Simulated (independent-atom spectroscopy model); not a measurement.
X-ray reflectivity of Si / Cu / InP

Simulated: specular X-ray reflectivity by Parratt recursion with Névot-Croce roughness and Henke factors; no beam divergence or background; θ is the grazing angle of incidence, not 2θ. Photon energy 6930.3 eV; layers from the top.

```
layer  density (g/cm³)  thickness (nm)  roughness of its top (nm)
   Si             2.29             2.7                       0.24
   Cu             8.94            13.5                       0.23
  InP             4.81       substrate                       0.91
```

(θ (°), log₁₀ R): (0.100, -0.01), (0.150, -0.01), (0.200, -0.01), (0.250, -0.02), (0.300, -0.02), (0.350, -0.03), (0.400, -0.06), (0.450, -0.15), (0.500, -0.41), (0.550, -1.14), (0.600, -2.17), (0.650, -1.67), (0.700, -1.64), (0.750, -1.88), (0.800, -2.35), (0.850, -3.19), (0.900, -3.54), (0.950, -3.00), (1.000, -2.82), (1.050, -2.82), (1.100, -2.94), (1.150, -3.19), (1.200, -3.53), (1.250, -3.72), (1.300, -3.51), (1.350, -3.31), (1.400, -3.23), (1.450, -3.27), (1.500, -3.38), (1.550, -3.52), (1.600, -3.60), (1.650, -3.57), (1.700, -3.53), (1.750, -3.52), (1.800, -3.57), (1.850, -3.66), (1.900, -3.76), (1.950, -3.83), (2.000, -3.86), (2.050, -3.89), (2.100, -3.94), (2.150, -4.01), (2.200, -4.11), (2.250, -4.21), (2.300, -4.30), (2.350, -4.38), (2.400, -4.46), (2.450, -4.55), (2.500, -4.65), (2.550, -4.77)

The reflectivity stays below one half from 0.5° on. Away from its ends the grid shows 4 minima deeper than 0.02 in log₁₀ R, and log₁₀ R is -4.8 at 2.55°.
